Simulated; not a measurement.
Crystals of one structure type (cubic perovskite) and one family of elements, relaxed and computed with r²SCAN in a plane-wave PAW code.

```csv
crystal,V (Å³/atom),gap (eV)
SrTiO3,11.93,?
BaTiO3,12.74,2.17
BaHfO3,14.58,4.19
BaZrO3,14.87,3.73
```

### Question
Fit a straight line to E_g against V and predict the withheld value.

### Answer
Least squares on the 3 shown rows: E_g = 0.863 × V + (-8.773), with a scatter of 0.29. For SrTiO3 this gives 1.52. The run itself gave 2.26, outside the scatter: the line misses something about this case.

Not the usual ambient phase: BaTiO3, cubic perovskite. All cells were relaxed under the symmetry of their starts (and spin orders); stability against distortions was not tested throughout. Rows with no word on spin ran without spin polarisation. Spin–orbit coupling is left out wherever it is not named.

Potentials: the later of the program's two PAW sets.
